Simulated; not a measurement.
## Bi-209 nuclear quadrupole resonance in Bi2Te3 at a changed volume

Cell: an entry of the Crystallography Open Database (COD), relaxed with PBE at fixed cell and then changed (volume scaled by 1.04, ions relaxed).

```cif
data_structure
_symmetry_space_group_name_H-M 'P 1'
_symmetry_Int_Tables_number 1
_cell_length_a 10.6142
_cell_length_b 10.6142
_cell_length_c 10.6142
_cell_angle_alpha 24.166
_cell_angle_beta 24.166
_cell_angle_gamma 24.166
_cell_volume 176.13
loop_
_atom_site_label
_atom_site_type_symbol
_atom_site_fract_x
_atom_site_fract_y
_atom_site_fract_z
_atom_site_occupancy
Bi1 Bi 0.39914 0.39914 0.39914 1
Bi2 Bi 0.60086 0.60086 0.60086 1
Te3 Te 0.00000 0.00000 0.00000 1
Te4 Te 0.21197 0.21197 0.21197 1
Te5 Te 0.78803 0.78803 0.78803 1
```

Sites (sets of like atoms) are named by element and the number of their first atom in this list.

Level of theory: DFT, PBE, plane waves and PAW, scalar-relativistic, 420 eV cutoff, Γ-centred 12×12×12 k-points, Fermi–Dirac smearing 0.02 eV.

Bi-209: I = 9/2, Q = -516.0 mb (year-2017 value). Static lattice, zero field.

Question: At which frequencies do the Bi-209 NQR lines lie?

Answer: For I = 9/2 and η = 0 the lines are |C_Q|/24 times 1, 2, 3 and 4; η shifts the lowest up most.

```tsv
site	atoms	V_zz (10²¹ V/m²)	C_Q (MHz)	η	line frequencies (MHz)
Bi	1, 2	1.82	-22.7	0.00	0.947, 1.89, 2.84, 3.79
```

An axis of threefold or higher order runs through Bi, so V_zz lies along it and η is zero.

Spin–orbit coupling is left out, which by the program's warning shifts gradients at and beside heavy atoms such as Bi by some per cent, and by up to a factor of two. Newer work puts Q(²⁰⁹Bi) near −420 mb, which would lower these couplings by about a fifth. With a gap of 0.3 eV on this mesh, the gradients can still move by some per cent as the k-mesh gets denser.

Time and hardware: the run behind this (5 atoms in its input) took 4.2 min of wall time on one thread of Intel Xeon Platinum 8259CL (Skylake/Cascade Lake), with a peak memory of 1.5 GiB. Launch command: `dft run input.yaml --threads 1 --pin off --max-ram 3072MiB --backend cpu --events-out ev --progress --plain --runs-dir out`. The host was shared, so the time is rough. The program was a development build.
